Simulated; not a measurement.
**Ti3Pb2O2 and its competing phases**

Theory: DFT PBE, scalar-relativistic, plane waves, PAW. All cells share a 420 eV cutoff and Γ-centred k meshes spaced about 0.3 Å⁻¹ or finer (0.25 for metals, 2π included). No spin polarisation.

The zero of energy is the elements' standard structures at the same level (O₂ as a molecule); no fitted shifts are applied.

All energies are static (0 K, no zero-point motion). Weakly bound directions are ill-defined at this level, which has no dispersion term (Ti3Pb2O2 P-3m1). Spin–orbit coupling, which can matter for Pb, is left out. In such compounds of Ti a zero gap at this level may well be an artefact, since no Hubbard U is applied. A magnetic state wasn't ruled out in cells without spin, among them Ti3Pb2O2 P-3m1.

The competitors are the elements and 26 reference phases of this chemical system (from databases or known types, among them Pb2O, Pb2O3, Pb3O4, PbO, PbO2, Ti10O13, Ti13Pb3, Ti2O), relaxed at the same level; some compounds that the part of the Crystallography Open Database at hand lists (Ti9O17) aren't among them, so the margin is a lower bound.

The candidate was reached from: a cell proposed by chemical analogy.

```cif
data_structure
_symmetry_space_group_name_H-M 'P-3m1'
_symmetry_Int_Tables_number 164
_cell_length_a 3.1764
_cell_length_b 3.1764
_cell_length_c 13.4527
_cell_angle_alpha 90.000
_cell_angle_beta 90.000
_cell_angle_gamma 120.000
_cell_volume 117.55
loop_
_atom_site_label
_atom_site_type_symbol
_atom_site_symmetry_multiplicity
_atom_site_Wyckoff_symbol
_atom_site_fract_x
_atom_site_fract_y
_atom_site_fract_z
_atom_site_occupancy
Ti1 Ti 1 a 0.00000 0.00000 0.00000 1
Ti2 Ti 2 d 0.66667 0.33333 0.17032 1
Pb1 Pb 2 d 0.66667 0.33333 0.63916 1
O1 O 2 d 0.66667 0.33333 0.91590 1
```

Q: Is it stable, and against what?

A: Not stable. Its formation energy is -1.215 eV/atom. The lowest competing mixture at this composition is this:

| phase | space group | source | share of atoms | ΔE_f (eV/atom) |
| --- | --- | --- | --- | --- |
| Pb | - | element | 0.2857 | -0.0066 |
| Ti2O | P-3m1 (No. 164) | COD | 0.4286 | -1.801 |
| TiO | P-62m (No. 189) | Materials Project | 0.2857 | -2.559 |

The lowest database cell of Pb (-0.0066) lies slightly below the reference, hence the non-zero entry.

The mixture lies at -1.505 eV/atom, and the candidate lies at least 0.29 eV/atom above it. The candidate matches no cell in the subsets of the Crystallography Open Database and the Materials Project at hand. A phase this far over the hull is unlikely to be made.
